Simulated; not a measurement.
From formation energies to a reaction energy: ZrBr2

Method: DFT PBE, scalar-relativistic, plane waves, PAW. All cells share a 420 eV cutoff and Γ-centred k meshes spaced at most about 0.3 Å⁻¹ (about 0.25 or finer for metals, 2π included). No spin polarisation.

Energies over the elements count from the elements' standard structures at the same level, with no fitted energy shifts. The references include crystalline Br.

Temperature and zero-point effects are left out. No dispersion correction is applied, so the spacing and binding between layers, chains or molecules are poorly described (ZrBr3 P6_3/mcm, ZrBr R-3m). The reference form of Br is held partly by dispersion forces, which this level lacks.

A trial structure of ZrBr2 (reached from: a relaxed cell, shaken at random and relaxed again; relaxed: space group Pmmm (No. 47), a = 3.417 Å, b = 4.573 Å, c = 5.274 Å) has a formation energy of -0.844 eV/atom. At its composition the lowest mixture among the elements and 3 reference phases computed alike (others may be missing) consists of these:

```json
{"phase": "ZrBr3 (P6_3/mcm)", "source": "Materials Project", "ΔE_f (eV/atom)": "-1.416"}
{"phase": "ZrBr (R-3m)", "source": "Materials Project", "ΔE_f (eV/atom)": "-1.016"}
```

**Question.** Write the balanced decomposition and find its energy per atom, per formula unit and per mole of formula units.

**Answer.** Balancing Zr and Br gives 2 ZrBr2 → ZrBr3 + ZrBr. The left side holds 6 atoms, and the products take 4/6 (ZrBr3) and 2/6 (ZrBr) of them. The mixture therefore lies at 4/6 × (-1.416) + 2/6 × (-1.016) = -1.283 eV/atom. The reaction energy is -1.283 − (-0.844) = -0.439 eV/atom. Times 3 atoms that is -1.317 eV per ZrBr2, and times 96.485 it is -127 kJ per mole of ZrBr2. Decomposition is downhill, so the trial structure is unstable against this mixture.
